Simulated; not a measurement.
Here is the system:

Ga:
```cif
data_Ga2
_chemical_formula_sum 'Ga2'
_space_group_name_H-M_alt 'P 1'
_space_group_IT_number 1
_cell_length_a 4.07191
_cell_length_b 4.07191
_cell_length_c 4.07191
_cell_angle_alpha 60.000
_cell_angle_beta 60.000
_cell_angle_gamma 60.000
loop_
_space_group_symop_operation_xyz
  'x, y, z'
loop_
_atom_site_label
_atom_site_type_symbol
_atom_site_fract_x
_atom_site_fract_y
_atom_site_fract_z
_atom_site_occupancy
Ga1 Ga 0.00000 0.00000 0.00000 1
Ga2 Ga 0.25000 0.25000 0.25000 1
```

This is the PBEsol-relaxed structure.

Q: All from PBEsol (plane waves, PAW), unless another level is named. Estimate the density of states at the Fermi level.

A: 0.64 states/eV per atom (mean over ±0.08 eV).

Q: Give the gap with spin–orbit coupling.

A: none (metallic).

Space group Fd-3m (diamond). The start of the workflow was typed in or built on a structure type; neither database checked (COD, Materials Project) lists it. It is not the phase usual at ambient conditions (space group No. 64). The cell was relaxed with PBEsol under the symmetry of its start. At this level the phase is mechanically unstable. The volume moved by -22 % from the start of the relaxation. Scalar-relativistic: spin–orbit coupling is off unless named, which matters more the heavier the elements.

Potentials: the earlier of the program's two PAW sets. The files were generated under PBE; for other functionals the program regenerates the frozen cores, and for LDA and PBEsol the local potential too.
